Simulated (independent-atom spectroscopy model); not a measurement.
# Er₃Co: photoelectron survey

Material: Er₃Co, density 9.607 g/cm³ (from a DFT-relaxed cell). Simulated without chemical shifts from Dirac-Slater cross sections, dipole angular factors and TPP-2M paths; analyser transmission is flat. The TPP-2M gap parameter is set to 0, which shortens the paths if the solid is an insulator. At this photon energy non-dipole terms are ignored and TPP-2M is extrapolated. Listed are full shells bound by more than 14 eV, with kinetic energy above 150 eV and area above 1 % of the strongest (a doublet is listed only if both partners pass the cuts on binding and kinetic energy, and then whole if its stronger partner passes 1 %); Auger lines and the 2s levels of N, O and F are left out, and shallow levels are bands in real solids.

Input settings:

```yaml
task: "xps"
elements: ["Er", "Co"]
counts: [3, 1]
density: 9.607   # g/cm^3
photon_energy: 5414.7   # eV
source_analyser_angle: 54.7   # deg
valence_electrons: 36
tpp_gap_parameter: 0.0   # eV
```

Conditions: photon energy 5414.7 eV, 54.7° between source and analyser.

| binding energy (eV) | assignment | relative intensity |
| --- | --- | --- |
| 24.7 | Er 5p3/2 | 3.8 |
| 31.4 | Er 5p1/2 | 2.2 |
| 50.6 | Er 5s | 2.5 |
| 101.0 | Co 3s | 1.4 |
| 167.6 | Er 4d | 36.0 |
| 320.2 | Er 4p3/2 | 28.8 |
| 366.2 | Er 4p1/2 | 15.9 |
| 449.8 | Er 4s | 14.0 |
| 778.1 | Co 2p3/2 | 6.3 |
| 793.2 | Co 2p1/2 | 3.3 |
| 925.1 | Co 2s | 8.7 |
| 1409.0 | Er 3d5/2 | 95.0 |
| 1453.0 | Er 3d3/2 | 69.0 |
| 1812.0 | Er 3p3/2 | 100.0 |
| 2006.0 | Er 3p1/2 | 51.4 |
| 2206.0 | Er 3s | 37.3 |
